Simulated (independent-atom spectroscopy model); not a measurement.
**Photoelectron survey of ZrAsRu**

Material: ZrAsRu, density 9 g/cm³ (from a DFT-relaxed cell). Simulated survey. Each area is atoms × Dirac-Hartree-Slater cross section × dipole angular factor (unpolarised light) × TPP-2M mean free path, with flat transmission and tabulated elemental binding energies, so there are no chemical shifts. The TPP-2M gap parameter is set to 0, which shortens the paths if the solid is an insulator. Listed are full shells bound by more than 14 eV, with kinetic energy above 150 eV and area above 1 % of the strongest (a doublet is listed only if both partners pass the cuts on binding and kinetic energy, and then whole if its stronger partner passes 1 %); Auger lines and the 2s levels of N, O and F are left out, and shallow levels are bands in real solids.

Conditions: photon energy 1486.7 eV, 54.7° between source and analyser.

```tsv
binding energy (eV)	assignment	relative intensity
27.1	Zr 4p3/2	10.9
28.5	Zr 4p1/2	5.7
41.7	As 3d	28.5
43.2	Ru 4p3/2	16.6
46.3	Ru 4p1/2	8.6
50.6	Zr 4s	5.8
75.0	Ru 4s	8.1
141.2	As 3p3/2	40.2
146.2	As 3p1/2	20.8
178.8	Zr 3d5/2	60.1
181.1	Zr 3d3/2	41.4
204.7	As 3s	19.3
280.0	Ru 3d5/2	100.0
284.2	Ru 3d3/2	68.8
329.8	Zr 3p3/2	68.7
343.5	Zr 3p1/2	35.0
430.3	Zr 3s	26.6
461.5	Ru 3p3/2	83.5
483.3	Ru 3p1/2	41.6
586.1	Ru 3s	29.3
```

Problem. How do the shares of the listed intensity compare with the atomic fractions?

Solution. Ru: 49.5 % of the intensity, 33.3 % of the atoms; Zr: 35.3 % of the intensity, 33.3 % of the atoms; As: 15.1 % of the intensity, 33.3 % of the atoms. Subshell cross sections and mean free paths differ from peak to peak.
